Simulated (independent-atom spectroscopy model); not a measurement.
X-ray reflectivity of BN / SiO₂ / SrTiO₃

Calculated: specular X-ray reflectivity by Parratt recursion with Névot-Croce roughness and Henke factors; no beam divergence or background; θ is the grazing angle of incidence, not 2θ. Photon energy 17479.3 eV; layers from the top.

| layer | density (g/cm³) | thickness (nm) | roughness of its top (nm) |
| --- | --- | --- | --- |
| BN | 2.08 | 23.6 | 0.63 |
| SiO₂ | 2.11 | 7.44 | 0.53 |
| SrTiO₃ | 5.12 | substrate | 0.26 |

```
θ (°)  log₁₀ R
 0.06     0.00
 0.07     0.00
 0.08     0.00
 0.09     0.00
  0.1    -0.01
 0.11    -0.09
 0.12    -0.05
 0.13    -0.08
 0.14    -0.29
 0.15    -0.72
 0.16    -0.87
 0.17    -1.14
 0.18    -1.66
 0.19    -2.39
  0.2    -2.02
 0.21    -1.76
 0.22    -1.78
 0.23    -2.02
 0.24    -2.57
 0.25    -3.20
 0.26    -2.60
 0.27    -2.32
 0.28    -2.30
 0.29    -2.49
  0.3    -2.95
 0.31    -3.69
 0.32    -3.18
 0.33    -2.81
 0.34    -2.72
 0.35    -2.85
 0.36    -3.21
 0.37    -3.95
 0.38    -3.79
 0.39    -3.28
  0.4    -3.11
 0.41    -3.16
 0.42    -3.43
 0.43    -4.01
 0.44    -4.31
 0.45    -3.72
```

The reflectivity stays below one half from 0.15° on. Away from its ends the grid shows 6 minima deeper than 0.02 in log₁₀ R, and log₁₀ R is -3.7 at 0.45°.
